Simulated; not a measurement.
## Two states of MnO

```
Mn O
1.0
     3.98436    0.00000    0.00000
     0.00000    3.98436    0.00000
     0.00000    0.00000    3.98436
Mn O
3 3
Cartesian
  1.9922 1.9922 0.0000
  0.0000 1.9922 1.9922
  1.9922 0.0000 1.9922
  1.9922 0.0000 0.0000
  0.0000 1.9922 0.0000
  0.0000 0.0000 1.9922
```

Single point with r2SCAN, with U_eff = 6.11 eV on Mn d (all-electron-ortho-atomic projectors). Cutoff 500 eV, PAW datasets, 6×6×6 Γ-centred k mesh, fermi-dirac filling (width 0.018 eV).

State A: Mn1 along (0.00, 0.00, 1.00), Mn2 along (0.00, 0.00, 1.00), Mn3 along (0.00, 0.00, 1.00) (spinors with spin-orbit coupling). State B: Mn1 along (0.00, 0.00, 1.00), Mn2 along (0.00, 0.00, -1.00), Mn3 along (0.00, 0.00, 1.00) (spinors with spin-orbit coupling).

**Question.** Compare the two self-consistent states.

**Answer.** State B is lower by 36.3 meV an atom at zero smearing.

```csv
state,free energy (meV/atom),largest moment in a small sphere (μB),net moment (μB/cell),gap on mesh (eV),pressure (GPa),largest force (eV/Å)
A,36.2,4.06,13.00,metal,29.0,0.00
B,0.0,4.07,4.25,metal,27.5,0.00
```

Origin: a known structure type with other elements, at an estimated volume, so it need not be a known compound. Caveats: another magnetic order, which this cell may not hold, can open a gap; atoms or cell far from equilibrium.

Timing: of two timed runs behind this (inputs of 6 atoms), the shorter needed 2.2 min of wall time and the longer 4.3 min, on 2 threads (processor not recorded). The program was a development build.
